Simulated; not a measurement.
BeTe (zinc blende, space group No. 216), a = 5.554 Å, b = 5.554 Å, c = 5.554 Å, α = 90.00°, β = 90.00°, γ = 90.00°; the cell used has 2 atoms.

Relaxed with LDA.

### Question
Decompose the optical modes at the zone centre into irreducible representations, and say which are infrared and Raman allowed.

### Answer
Point group -43m: Γ_opt = T2. Infrared: T2. Raman: T2.

### Question
Assign frequencies (DFPT, plane-wave PAW LDA; without the LO–TO term).

### Answer
T2 481 cm⁻¹.

Space group F-43m (zinc blende). Symmetry was held in the LDA relaxation; of distortions, only those at the zone centre were tested. Scalar-relativistic: spin–orbit coupling is off unless named, which matters more the heavier the elements.

Potentials: the later of the program's two PAW sets.
